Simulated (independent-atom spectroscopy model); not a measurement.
## X-ray reflectivity of CeO₂ / SiC

Calculated: specular X-ray reflectivity by Parratt recursion with Névot-Croce roughness and Henke factors; no beam divergence or background; θ is the grazing angle of incidence, not 2θ. Photon energy 8047.8 eV; layers from the top.

```
layer  density (g/cm³)  thickness (nm)  roughness of its top (nm)
 CeO₂             6.28            4.34                       0.26
  SiC             3.21       substrate                       0.38
```

```csv
θ (°),log₁₀ R
0.1,-0.04
0.15,-0.06
0.2,-0.09
0.25,-0.16
0.3,-0.69
0.35,-0.94
0.4,-1.13
0.45,-1.31
0.5,-1.47
0.55,-1.64
0.6,-1.80
0.65,-1.97
0.7,-2.14
0.75,-2.32
0.8,-2.51
0.85,-2.71
0.9,-2.93
0.95,-3.15
1,-3.37
1.05,-3.56
1.1,-3.69
1.15,-3.73
1.2,-3.72
1.25,-3.69
1.3,-3.66
1.35,-3.64
1.4,-3.64
1.45,-3.66
1.5,-3.69
1.55,-3.74
1.6,-3.81
1.65,-3.88
1.7,-3.98
1.75,-4.08
1.8,-4.20
1.85,-4.33
1.9,-4.48
1.95,-4.62
2,-4.76
2.05,-4.87
2.1,-4.93
2.15,-4.95
2.2,-4.94
2.25,-4.91
2.3,-4.89
2.35,-4.87
2.4,-4.86
2.45,-4.87
2.5,-4.89
2.55,-4.92
2.6,-4.97
2.65,-5.03
2.7,-5.10
2.75,-5.19
2.8,-5.28
2.85,-5.38
2.9,-5.49
2.95,-5.59
3,-5.68
3.05,-5.76
```

The reflectivity stays below one half from 0.3° on. Away from its ends the grid shows 2 minima deeper than 0.02 in log₁₀ R, and log₁₀ R is -5.8 at 3.05°.
